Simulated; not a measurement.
Sc3PbC (anti-perovskite)

```yaml
crystal:
  lattice:
    - [4.54601, 0.00000, 0.00000]
    - [0.00000, 4.54601, 0.00000]
    - [0.00000, 0.00000, 4.54601]
  atoms:
    - { symbol: Sc, position: [0.00000, 0.50000, 0.50000] }
    - { symbol: Sc, position: [0.50000, 0.00000, 0.50000] }
    - { symbol: Sc, position: [0.50000, 0.50000, 0.00000] }
    - { symbol: Pb, position: [0.00000, 0.00000, 0.00000] }
    - { symbol: C, position: [0.50000, 0.50000, 0.50000] }
```

The slice is a {100} plane (indices of the conventional cell) through the point (0.500, 0.500, 0.000) (fractional), spanned by u = [100] and v = [010] in vectors of this cell: u (4.55 Å) and v (4.55 Å, at 90° to u). It covers one period; positions are fractions (u, v).

Level of theory: r2SCAN (plane waves to 500 eV, PAW, scalar-relativistic). k mesh 10×10×10. These are valence fields of a PAW run, semicore shells included where kept as valence: close to a nucleus they are smooth pseudo fields. Sc3PbC is run without spin polarisation. Sc3PbC was relaxed with its symmetry unable to fall. Spin-orbit coupling is left out, though Pb is heavy. This structure of Sc3PbC comes from the Materials Project and wasn't matched to a measured cell, so whether it has been observed is unchecked.

### Question
Predict the map of the valence electron density on the slice.

### Answer
```
|@@@@%%**--..                  ..--**%%@@|
|%%%%##++::                      ::++##%%|
|****++--..      ..........      ..--++**|
|----::..    ........::........    ..::--|
|....      ....::::------::::....      ..|
|        ....::--==========--::....      |
|        ..::--==++******++==--::..      |
|      ....::==++##%%%%%%##++==::....    |
|      ....--==**%%@@@@@@%%**==--....    |
|      ..::--==**%%@@@@@@%%**==--::..    |
|      ....--==**%%@@@@@@%%**==--....    |
|      ....::==++##%%%%%%##++==::....    |
|        ..::--==++******++==--::..      |
|        ....::--==========--::....      |
|....      ....::::------::::....      ..|
|----::..    ........::........    ..::--|
|****++--..      ..........      ..--++**|
|%%%%##++::                      ::++##%%|
|@@@@%%**--..                  ..--**%%@@|
|@@@@%%**--..                  ..--**%%@@|
```
Scale: ten equal steps from -1.05 (start of ' ') to 1.02 (end of '@'), in the order ' .:-=+*#%@'. Values: log₁₀ of the valence density in e/Å³. The map has 20 points along u (two characters each, u = 0 at the left) and 20 along v (v = 0 in the bottom row). The scale is logarithmic, as a density can span decades between atoms and voids.
